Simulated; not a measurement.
YN (rock salt), relaxed with HSE06 (plane waves, PAW): a = b = c = 4.882 Å, α = β = γ = 90.00°.

- gap (eV) = 1.08
- B₀ by P(V) fit (GPa) = 172

Q: The same phase is relaxed and computed with LDA in the same code. What are the cell and these values now?

A: a = b = c = 4.8200 Å, α = β = γ = 90.00°.

* **gap (eV)**: none
* **B₀ by P(V) fit (GPa)**: 182

All cells were relaxed under the symmetry of their starts (and spin orders); stability against distortions was not tested throughout. Rows with no word on spin ran without spin polarisation. Spin–orbit coupling is left out wherever it is not named.

Potentials: the earlier of the program's two PAW sets. The files were generated under PBE; for other functionals the program regenerates the frozen cores, and for LDA and PBEsol the local potential too.

The program is a plane-wave DFT code.
